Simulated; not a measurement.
BAs (zinc blende, F-43m) under volume change, DFT-HSE06 with PAW potentials, scaled uniformly.

```json
[
 {"V (Å³/atom)": "12.359", "E − E(relaxed) (meV/atom)": "58.5", "P (GPa)": "16.58", "gap on the k-mesh (eV)": "1.74"},
 {"V (Å³/atom)": "12.766", "E − E(relaxed) (meV/atom)": "[?]", "P (GPa)": "[?]", "gap on the k-mesh (eV)": "[?]"},
 {"V (Å³/atom)": "13.173", "E − E(relaxed) (meV/atom)": "5.9", "P (GPa)": "4.72", "gap on the k-mesh (eV)": "1.81"},
 {"V (Å³/atom)": "13.581", "E − E(relaxed) (meV/atom)": "0.0", "P (GPa)": "0.00", "gap on the k-mesh (eV)": "1.84"},
 {"V (Å³/atom)": "13.988", "E − E(relaxed) (meV/atom)": "5.3", "P (GPa)": "-4.06", "gap on the k-mesh (eV)": "1.87"},
 {"V (Å³/atom)": "14.396", "E − E(relaxed) (meV/atom)": "[?]", "P (GPa)": "[?]", "gap on the k-mesh (eV)": "[?]"},
 {"V (Å³/atom)": "14.803", "E − E(relaxed) (meV/atom)": "43.3", "P (GPa)": "-10.56", "gap on the k-mesh (eV)": "1.93"}
]
```

Problem. Fill in the missing entries.

Solution. 
- 14.396, E − E(relaxed) (meV/atom): 20.2
- 14.396, P (GPa): -7.56
- 14.396, gap on the k-mesh (eV): 1.90
- 12.766, E − E(relaxed) (meV/atom): 24.7
- 12.766, P (GPa): 10.20
- 12.766, gap on the k-mesh (eV): 1.78

Problem. What does a third-order Birch–Murnaghan fit give for V₀, B₀ and B′?

Solution. V₀ = 13.58 Å³/atom, B₀ = 146 GPa, B′ = 4.0.

Problem. How does the gap respond to pressure near equilibrium?

Solution. dE_g/d ln V ≈ 1.0 eV, so dE_g/dP = −(dE_g/d ln V)/B₀ ≈ -7.1 meV/GPa (for the gap sampled on this mesh).

Symmetry was held in the HSE06 relaxation. Spin–orbit coupling is left out wherever it is not named.

Potentials: the later of the program's two PAW sets.
